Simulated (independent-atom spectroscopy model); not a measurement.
## MnMoO₄: X-ray fluorescence

Material: MnMoO₄, density 5.297 g/cm³ (from a DFT-relaxed cell). Simulated primary fluorescence of a thick homogeneous sample (Sherman equation, xraylib cascade cross sections); no secondary enhancement or detector response. Only a fixed set of main lines is modelled (Kα, Kβ; from Sc Lℓ, Lη, Lα, Lβ1-4,6,15, Lγ1-3; from Gd Mα and Mβ, which are rough), and Siegbahn partners within 80 eV are merged at their weighted mean. Lines under 1 keV or 0.3 % are left out.

Input settings:

```yaml
task: "xrf"
elements: ["Mn", "Mo", "O"]
counts: [1, 1, 4]
density: 5.297   # g/cm^3
photon_energy: 8.048   # keV
incidence_angle: 45   # deg
take_off_angle: 45   # deg
```

Conditions: 8.048 keV photons, incidence 45°, take-off 45° from the surface.

```csv
energy (keV),assignment,relative intensity,depth (μm)
2.293,"Mo Lα1,2",2.9,1.6
2.395,Mo Lβ1,1.2,1.7
2.467,"Mo Lβ3,4",0.44,1.9
5.895,"Mn Kα1,2",100.0,4.1
6.490,"Mn Kβ1,3",15.4,4.7
```

The depth is the 1/e sampling depth of each line in this geometry.

No peak is listed for O: its lines are not excited, lie outside the range or fall under the cut.
